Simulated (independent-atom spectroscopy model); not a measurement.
## YbMn₂Si₂: photoelectron survey

Material: YbMn₂Si₂, density 7.052 g/cm³ (from a DFT-relaxed cell). Simulated without chemical shifts from Dirac-Slater cross sections, dipole angular factors and TPP-2M paths; analyser transmission is flat. The TPP-2M gap parameter is set to 0, which shortens the paths if the solid is an insulator. At this photon energy non-dipole terms are ignored and TPP-2M is extrapolated. Listed are full shells bound by more than 14 eV, with kinetic energy above 150 eV and area above 1 % of the strongest (a doublet is listed only if both partners pass the cuts on binding and kinetic energy, and then whole if its stronger partner passes 1 %); Auger lines and the 2s levels of N, O and F are left out, and shallow levels are bands in real solids.

Conditions: photon energy 2984.3 eV, 54.7° between source and analyser.

| binding energy (eV) | assignment | relative intensity |
| --- | --- | --- |
| 24.1 | Yb 5p3/2 | 2.8 |
| 30.3 | Yb 5p1/2 | 1.5 |
| 47.2 | Mn 3p | 6.7 |
| 52.0 | Yb 5s | 1.5 |
| 82.3 | Mn 3s | 5.2 |
| 99.2 | Si 2p3/2 | 1.7 |
| 99.8 | Si 2p1/2 | 0.85 |
| 149.7 | Si 2s | 5.7 |
| 182.4 | Yb 4d5/2 | 25.2 |
| 191.2 | Yb 4d3/2 | 18.0 |
| 339.7 | Yb 4p3/2 | 20.6 |
| 388.7 | Yb 4p1/2 | 10.2 |
| 480.5 | Yb 4s | 8.1 |
| 638.7 | Mn 2p3/2 | 31.5 |
| 649.9 | Mn 2p1/2 | 16.5 |
| 769.1 | Mn 2s | 28.7 |
| 1528.0 | Yb 3d5/2 | 100.0 |
| 1576.0 | Yb 3d3/2 | 69.4 |
| 1839.0 | Si 1s | 49.2 |
| 1950.0 | Yb 3p3/2 | 42.9 |
| 2173.0 | Yb 3p1/2 | 16.4 |
| 2398.0 | Yb 3s | 9.0 |
